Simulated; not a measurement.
According to the unnamed program at the r²SCAN level (PAW), CsGeI3 in the trigonal phase (R3m; Cs on 3a, Ge on 3a, I on 9b) relaxes to a = 8.435 Å, c = 10.767 Å. Cs has 12 nearest neighbours from 4.22 Å (cuboctahedral). Against the elements it lies at -0.94 eV/atom, with no fitted shifts.

The Kohn–Sham gap is 1.10 eV (direct). The valence maximum lies at T and the conduction minimum at T. HSE06 on the same cell gives 1.32 eV. Gap from r²SCAN with spin–orbit coupling: 1.00 eV. The electron mass is 0.11, 0.54, 0.54 mₑ (principal values). The hole mass is 0.12, 0.19, 0.19 mₑ (principal values).

An equation-of-state fit gives a bulk modulus of 95 kbar. The relaxed-ion elastic constants in GPa are C11 = 22.0, C12 = 6.4, C13 = 5.0, C14 = 1.1, C33 = 13.8, C44 = 6.0. The elastic constants imply a Debye temperature near 114 K. Without the LO–TO term the highest mode at Γ lies at 143 cm⁻¹. Bader charges are Cs +0.87, Ge +0.71, I -0.52 e.

The workflow started from a Materials Project entry (that database holds measured and hypothetical structures alike); the Crystallography Open Database files this formula in space group No. 160, but the cells were not matched. Whether it is the stable phase at ambient conditions was not checked. The cell was relaxed with r²SCAN under the symmetry of its start; its stability against distortions is not shown here. The references are the lowest solids computed at this level, not always the standard phases. Spin–orbit coupling is left out wherever it is not named.

Potentials: the later of the program's two PAW sets.
